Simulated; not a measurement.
The lowest calculated structure of BeTe and denser ones, each relaxed at zero pressure. These are PBEsol (plane waves to 420 eV, PAW, scalar-relativistic) values and carry that method's errors.

| structure | E − E(first row) (eV/atom) | V (Å³/atom) |
|---|---|---|
| F-43m, cF8, zinc blende type | 0 | 22.00 |
| P4/mmm, tP2 | 0.79 | 20.28 |
| P6₄22, hP6 | 0.69 | 20.81 |
| Fm-3m, cF8, rock salt type | 0.45 | 18.63 |
| P6₃/mmc, hP4, NiAs type | 0.43 | 18.71 |
| Pmmm, oP4 | 0.71 | 19.06 |

**Question.** Estimate from H = E + PV, with the volumes held at these values, the pressure at which each denser structure becomes favourable. Which of these comes first?

**Answer.** The enthalpies cross at P = ΔE / (−ΔV); 1 eV/Å³ is 160.2 GPa.
- P6₃/mmc, hP4, NiAs type: 0.43 / (22.00 − 18.71) × 160.2 ≈ 21 GPa
- Fm-3m, cF8, rock salt type: 0.45 / (22.00 − 18.63) × 160.2 ≈ 21 GPa
- Pmmm, oP4: 0.71 / (22.00 − 19.06) × 160.2 ≈ 39 GPa (too high for this estimate to mean much)
- P4/mmm, tP2: 0.79 / (22.00 − 20.28) × 160.2 ≈ 74 GPa (too high for this estimate to mean much)
- P6₄22, hP6: 0.69 / (22.00 − 20.81) × 160.2 ≈ 93 GPa (too high for this estimate to mean much)

The estimate cannot separate P6₃/mmc, hP4, NiAs type and Fm-3m, cF8, rock salt type, near 21 GPa. This leaves out the compression of both phases, so the common tangent of the full E(V) curves can lie elsewhere, the more so the higher the pressure; energy differences of these cells are good to about 0.01 eV/atom.

 2 generated cells of layers, chains or molecules, poorly bound without dispersion, are left out. Each run could gain symmetry but not lose that of its start, so entries can be saddle points. From databases, or of a type measured for this composition: F-43m, cF8, zinc blende type, and P6₃/mmc, hP4, NiAs type (measured at high pressure); the others are generated cells (placed on structure types, drawn at random, substituted or restacked) that were not matched to a known phase here. Static energies at zero pressure. Each cell has its own k-point mesh; energy differences are given only to the digits this allows. No spin polarisation in the result.
